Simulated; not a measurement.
Problem. Ti$_{4}$AlN$_{3}$ in space group P6_3/mmc (No. 194; Pearson symbol hP16) is relaxed with PBEsol in a plane-wave PAW code. What lattice parameters of the conventional cell result?

Solution. a = 2.962 Å, c = 23.267 Å.

Problem. Give the free coordinates with the occupied sites.

Solution. In one choice of origin and axes:

| atom | site | symmetry | x | y | z |
|---|---|---|---|---|---|
| Ti | 4f | 3m. | 0.3333 | 0.6667 | 0.0537 |
| Ti | 4e | 3m. | 0.0000 | 0.0000 | 0.1540 |
| Al | 2c | -6m2 | 0.3333 | 0.6667 | 0.2500 |
| N | 4f | 3m. | 0.6667 | 0.3333 | 0.1055 |
| N | 2a | -3m. | 0.0000 | 0.0000 | 0.0000 |

Problem. Is it a metal or does it have a gap at this level?

Solution. No gap at this level.

The first step of the workflow began from a Materials Project structure, measured or hypothetical; the Crystallography Open Database files this formula in space group No. 194, but the cells were not matched. Its standing as an ambient phase is unchecked. The PBEsol relaxation kept the symmetry of its start; whether a distortion lowers the energy is not shown. No spin polarisation was allowed.

Potentials: the later of the program's two PAW sets.
